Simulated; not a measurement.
**Two runs on LaMg$_{3}$**

Structure from Materials Project entry mp-2306 (possibly hypothetical). The listed cell was then made from it by scaling, straining or moving an atom.

First run: DFT, PBE, all-electron LAPW, scalar-relativistic.

Command: `dft run input.yaml --threads 1 --pin off --max-ram 3072MiB --backend cpu --events-out ev --progress --plain --runs-dir out` The run took 2.3 min on 1 thread of Intel(R) Xeon(R) Platinum 8488C (Sapphire Rapids), with other jobs on the host, peak memory 0.56 GiB.

```yaml
crystal:
  lattice:
    - [-2.640440075, 2.640440075, 3.74527102]
    - [2.640440075, -2.640440075, 3.74527102]
    - [2.640440075, 2.640440075, -3.74527102]
  atoms:
    - { symbol: La, position: [-0.0154243, -0.00435616, 0.01088037] }
    - { symbol: Mg, position: [0.51002482, 0.50907368, 0.00839608] }
    - { symbol: Mg, position: [0.23993037, 0.74011369, 0.48760385] }
    - { symbol: Mg, position: [0.73639787, 0.23888779, 0.47706383] }
kpoints:
  mp_grid: { grid: [6, 6, 6] }
scf:
  occupations: { method: fermi_dirac, width: 0.05 }
hamiltonian:
  xc: pbe
  pseudopotentials: { kind: all_electron, lapw: { basis_error: 0.001 } }
output:
  forces: true
  stress: true
relax:
  f_tol: 0.01
  max_steps: 80
```


Spin–orbit coupling is left out, though it moves levels of the heavy atoms by tenths of an eV or more.

A second input differs as follows:

```diff
@@ -12,5 +12,6 @@
   mp_grid: { grid: [6, 6, 6] }
 scf:
-  occupations: { method: fermi_dirac, width: 0.05 }
+  occupations: { method: fixed }
+  max_iter: 50
 hamiltonian:
   xc: pbe
```

**Question.** What is wrong with it, and what does the program do?

**Answer.** The fault is fixed occupations whatever the gap. The run refused before any iteration. The log ends:
```
Error: inconsistent input (scf.occupations.method, magnetization): a σ = 0 step fill (method: fixed, or a smearing width below the step floor) cannot realise an odd electron count (59) without a locked total moment — the per-k integer fill puts the same N_el/2 bands in each spin channel; set magnetization.spin_polarized: true with magnetization.spin_locking.lock_magnetization: hard and an odd magnetization.initial_magnetization (the unpaired electron then fills one channel), or use a smearing method with a finite width, such as fermi_dirac
```
